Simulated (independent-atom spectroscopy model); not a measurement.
# X-ray reflectivity of Hf / SiC

Simulated: specular X-ray reflectivity by Parratt recursion with Névot-Croce roughness and Henke factors; no beam divergence or background; θ is the grazing angle of incidence, not 2θ. Photon energy 6930.3 eV; layers from the top.

```csv
layer,density (g/cm³),thickness (nm),roughness of its top (nm)
Hf,12.98,14.4,0.67
SiC,3.21,substrate,0.46
```

```
θ (°)  log₁₀ R
  0.1    -0.02
 0.15    -0.03
  0.2    -0.04
 0.25    -0.05
  0.3    -0.06
 0.35    -0.08
  0.4    -0.11
 0.45    -0.15
  0.5    -0.24
 0.55    -0.46
  0.6    -1.04
 0.65    -1.61
  0.7    -1.30
 0.75    -1.32
  0.8    -1.62
 0.85    -2.26
  0.9    -2.80
 0.95    -2.25
    1    -2.07
 1.05    -2.14
  1.1    -2.43
 1.15    -3.06
  1.2    -3.90
 1.25    -3.08
  1.3    -2.79
 1.35    -2.76
  1.4    -2.94
 1.45    -3.37
  1.5    -4.43
 1.55    -4.23
  1.6    -3.56
 1.65    -3.38
  1.7    -3.42
 1.75    -3.65
  1.8    -4.17
 1.85    -5.86
  1.9    -4.60
 1.95    -4.10
    2    -3.97
 2.05    -4.04
  2.1    -4.29
 2.15    -4.84
  2.2    -5.82
 2.25    -5.04
  2.3    -4.65
 2.35    -4.55
  2.4    -4.63
 2.45    -4.89
  2.5    -5.37
 2.55    -5.86
```

The reflectivity stays below one half from 0.55° on. Away from its ends the grid shows 6 minima deeper than 0.02 in log₁₀ R, and log₁₀ R is -5.9 at 2.55°.
